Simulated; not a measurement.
Crystals of one structure type (rock salt), relaxed and computed with r²SCAN in a plane-wave PAW code.

```
crystal       a (Å)  ΔH_f (eV/atom)  B₀ by P(V) fit (GPa)  spin order, net moment (μB/atom)
-------  ----------  --------------  --------------------  --------------------------------
CoMo          4.821            0.95                   225           ferromagnetic; net 0.17
GeMo          5.112            0.48                   169                not spin-polarised
MoRu          5.071            0.90                   230                not spin-polarised
MoPd          5.182            1.17                   184                not spin-polarised
TeMo          5.549            0.93                   118                not spin-polarised
TaMo     (withheld)      (withheld)            (withheld)                not spin-polarised
MoW           5.212            1.40                   209                not spin-polarised
MoPt          5.217            0.73                   213                not spin-polarised
```

### Question
Fill in the missing entries.

### Answer

- TaMo, a (Å): 5.311
- TaMo, ΔH_f (eV/atom): 1.07
- TaMo, B₀ by P(V) fit (GPa): 177

Spin orders computed, not proven ground states: CoMo, rock salt ferromagnetic. Constructed cells (a structure type filled with these elements, in neither database checked): GeMo, rock salt. Typed or built starts, not in the databases checked: CoMo, rock salt; MoRu, rock salt; MoPd, rock salt; TeMo, rock salt; TaMo, rock salt; MoW, rock salt; MoPt, rock salt. Unstable at this level: GeMo, rock salt; MoRu, rock salt; MoPd, rock salt; TeMo, rock salt; TaMo, rock salt; MoW, rock salt. All cells were relaxed under the symmetry of their starts (and spin orders); stability against distortions was not tested throughout. Rows with no word on spin ran without spin polarisation. Spin–orbit coupling is left out wherever it is not named.

Potentials: the later of the program's two PAW sets.

Formation energies count from the lowest solids of the elements computed at the same level, not from gases.
